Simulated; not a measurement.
Crystals of one structure type (hcp (Mg type)), relaxed and computed with PBEsol in a plane-wave PAW code.

| crystal | a (Å) | V (Å³/atom) | spin order and moments (μB) |
|---|---|---|---|
| Be | 2.255 | 7.83 | not spin-polarised |
| Na | 3.700 | 36.38 | not spin-polarised |
| Mg | 3.189 | 22.49 | not spin-polarised |
| Sc | 3.277 | 23.63 | not spin-polarised |
| Co | 2.456 | 10.36 | ferromagnetic; net 1.56 per atom; largest site about 1.6 |
| Y | 3.600 | 31.30 | not spin-polarised |
| Lu | 3.443 | 27.45 | not spin-polarised |
| Tl | 3.461 | 28.59 | not spin-polarised |

Spin orders computed, not proven ground states: Co, hcp (Mg type) ferromagnetic. Not the usual ambient phase: Na, hcp (Mg type). All cells were relaxed under the symmetry of their starts (and spin orders); stability against distortions was not tested throughout. Rows with no word on spin ran without spin polarisation. Scalar-relativistic: spin–orbit coupling is off unless named, which matters more the heavier the elements.

Potentials: the earlier of the program's two PAW sets. The files were generated under PBE; for other functionals the program regenerates the frozen cores, and for LDA and PBEsol the local potential too.
